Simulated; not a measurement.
Co$_{2}$Si (Pnma), relaxed with PBE (plane waves, PAW): a = 4.881 Å, b = 3.712 Å, c = 7.040 Å, α = β = γ = 90.00°.

| Property | Result |
|---|---|
| ΔH_f (eV/atom) | -0.44 |
| spin order, net moment (μB/atom) | ferromagnetic; net 0.19 |

**Question.** The same phase is relaxed and computed with r²SCAN in the same code. What are the cell and these values now?

**Answer.** a = 4.853 Å, b = 3.704 Å, c = 6.964 Å, α = β = γ = 90.00°.

* **ΔH_f (eV/atom)**: -0.32
* **spin order, net moment (μB/atom)**: ferromagnetic; net 0.51

Spin orders computed, not proven ground states: Co2Si, Pnma (Co on 4c, Co on 4c, Si on 4c) with PBE ferromagnetic; Co2Si, Pnma (Co on 4c, Co on 4c, Si on 4c) with r²SCAN ferromagnetic. All cells were relaxed under the symmetry of their starts (and spin orders); stability against distortions was not tested throughout.

Potentials: the earlier of the program's two PAW sets. The files were generated under PBE; for other functionals the program regenerates the frozen cores, and for LDA and PBEsol the local potential too.

The program is a plane-wave DFT code.

Formation energies count from the lowest solids of the elements computed at the same level, not from gases.
